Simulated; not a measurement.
Crystals of one structure type (rock salt) and one family of elements, relaxed and computed with LDA in a plane-wave PAW code.

```csv
crystal,V (Å³/atom),K_Hill (GPa)
NaBr,24.20,26.5
LiI,24.44,?
CsF,24.53,33.8
RbI,44.83,14.7
```

Task: Fit a straight line to ln K against ln V and predict the withheld value.

Result: Least squares on the 3 shown rows: ln K = -1.16 × ln V + (7.102), with a scatter of 11 %. For LiI this gives 29.8. The run itself gave 25.8, which is further off the line than the scatter of the shown rows.

All cells were relaxed under the symmetry of their starts (and spin orders); stability against distortions was not tested throughout. Scalar-relativistic: spin–orbit coupling is off unless named, which matters more the heavier the elements.

Potentials: the later of the program's two PAW sets.
